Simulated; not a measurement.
The relaxed structure here is a generated cell of GeS: the first start was made by placing the elements on the sites of a structure type, and the end was not matched to a known phase here, so it may be hypothetical.

One stationary structure of GeS. Computed with PBEsol (plane waves to 420 eV, PAW, scalar-relativistic).

```
CELL_PARAMETERS angstrom
      3.28003     0.00000     0.00000
      0.00000     6.89947     0.00000
      0.00000     0.00000     7.56223
ATOMIC_POSITIONS crystal
  Ge 0.50000 0.00000 0.66993
  Ge 0.50000 0.00000 0.33007
  Ge 0.00000 0.50000 0.00000
  Ge 0.00000 0.50000 0.50000
  S  0.00000 0.23619 0.74914
  S  0.00000 0.23619 0.25086
  S  0.00000 0.76381 0.74914
  S  0.00000 0.76381 0.25086
```

Question: Find the space group and the Wyckoff positions (tolerance 0.01 Å).

Answer: Space group Pmmm (No. 47); a = 3.2800 Å, b = 6.8995 Å, c = 7.5622 Å, α = β = γ = 90.00°

```tsv
atom	site	symmetry	x	y	z
Ge	2s	mm2	0.5000	0.0000	0.3301
Ge	1e	mmm	0.0000	0.5000	0.0000
Ge	1g	mmm	0.0000	0.5000	0.5000
S	4u	m..	0.0000	0.2362	0.2509
```

Question: Give the shortest distances between elements (the closest pairs, up to four, under 3.6 Å).

Answer: Ge–S 2.39 Å; Ge–Ge 2.57 Å; S–S 3.26 Å.

```json
{
 "volume_per_atom": "21.39 Å³",
 "band_gap": "zero (metallic)",
 "Density of states at the Fermi level": "about 0.21 states/eV/atom (0.05 eV Fermi–Dirac broadening, 14×7×6 k-mesh)"
}
```

No spin polarisation in the result.

The run could not lose the symmetry of its start, so the end can be a saddle point.

It was reached from a disturbed copy of a P4₂/mmc (No. 131) cell, against which it lies -0.14 eV/atom.
